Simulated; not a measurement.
A starting guess for Mg:

```xyz
3
Lattice="5.0807 0.0000 0.0000 -2.5403 4.4000 0.0000 0.0000 0.0000 3.0902" Properties=species:S:1:pos:R:3 pbc="T T T"
Mg     0.0000     0.0000     0.0000
Mg     0.0000     2.9333     1.5451
Mg     2.5403     1.4667     1.5451
```

Task: What pressure does the unnamed program at the r²SCAN level (PAW) find here?

Result: -0.3 GPa.

Task: Cell and atoms are relaxed under the start's symmetry. What changes?

Result: The volume shrinks by 0.9 % and the energy changes by 0 meV/atom; space group P6/mmm. Structure at the end of this first relaxation, on a coarse k-mesh:
```xyz
3
Lattice="5.0654 0.0000 0.0000 -2.5327 4.3868 0.0000 0.0000 0.0000 3.0806" Properties=species:S:1:pos:R:3 pbc="T T T"
Mg     0.0000     0.0000     0.0000
Mg     0.0000     2.9245     1.5403
Mg     2.5327     1.4623     1.5403
```

A made-up cell: these elements were put on the sites of a structure type; the Crystallography Open Database copy checked does not list it. It is not the phase usual at ambient conditions (space group No. 194). Symmetry was held in the r²SCAN relaxation; its stability against distortions is not shown here.

Potentials: the later of the program's two PAW sets.
